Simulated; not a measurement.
A starting guess for C:

```yaml
crystal:
  lattice:
    - [2.46400, 0.00000, 0.00000]
    - [-1.23200, 2.13389, 0.00000]
    - [0.00000, 0.00000, 6.71100]
  atoms:
    - { symbol: C, position: [0.00000, 0.00000, 0.25000] }
    - { symbol: C, position: [0.00000, 0.00000, 0.75000] }
    - { symbol: C, position: [0.33333, 0.66667, 0.25000] }
    - { symbol: C, position: [0.66667, 0.33333, 0.75000] }
```

Question: What pressure does r²SCAN+D4 in a plane-wave PAW code find here?

Answer: -3.7 GPa.

Question: Cell and atoms are relaxed under the start's symmetry. What changes?

Answer: The volume shrinks by 0.4 % and the energy changes by -1 meV/atom; space group P6_3/mmc. Structure at the end of this first relaxation, on a coarse k-mesh:
```yaml
crystal:
  lattice:
    - [2.45315, 0.00000, 0.00000]
    - [-1.22657, 2.12449, 0.00000]
    - [0.00000, 0.00000, 6.74187]
  atoms:
    - { symbol: C, position: [0.00000, 0.00000, 0.25000] }
    - { symbol: C, position: [0.00000, 0.00000, 0.75000] }
    - { symbol: C, position: [0.33333, 0.66667, 0.25000] }
    - { symbol: C, position: [0.66667, 0.33333, 0.75000] }
```

Symmetry was held in the r²SCAN+D4 relaxation.

Potentials: the later of the program's two PAW sets.
